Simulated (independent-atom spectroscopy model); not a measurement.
**X-ray reflectivity of Al₂O₃ / SrTiO₃ / InP**

Calculated: specular X-ray reflectivity by Parratt recursion with Névot-Croce roughness and Henke factors; no beam divergence or background; θ is the grazing angle of incidence, not 2θ. Photon energy 8047.8 eV; layers from the top.

```csv
layer,density (g/cm³),thickness (nm),roughness of its top (nm)
Al₂O₃,3.78,1.81,0.6
SrTiO₃,4.81,3.55,0.18
InP,4.81,substrate,0.29
```

```
θ (°)  log₁₀ R
  0.1    -0.01
 0.15    -0.02
  0.2    -0.03
 0.25    -0.06
  0.3    -0.28
 0.35    -0.92
  0.4    -1.33
 0.45    -1.65
  0.5    -1.92
 0.55    -2.18
  0.6    -2.41
 0.65    -2.64
  0.7    -2.85
 0.75    -3.04
  0.8    -3.23
 0.85    -3.39
  0.9    -3.54
 0.95    -3.68
    1    -3.80
 1.05    -3.93
  1.1    -4.05
 1.15    -4.18
  1.2    -4.32
 1.25    -4.47
  1.3    -4.63
 1.35    -4.80
  1.4    -4.98
 1.45    -5.15
  1.5    -5.29
 1.55    -5.38
  1.6    -5.41
 1.65    -5.41
  1.7    -5.39
 1.75    -5.38
  1.8    -5.38
 1.85    -5.40
  1.9    -5.44
 1.95    -5.48
    2    -5.55
 2.05    -5.62
```

The reflectivity stays below one half from 0.35° on. Away from its ends the grid shows 1 minimum deeper than 0.02 in log₁₀ R, and log₁₀ R is -5.6 at 2.05°.
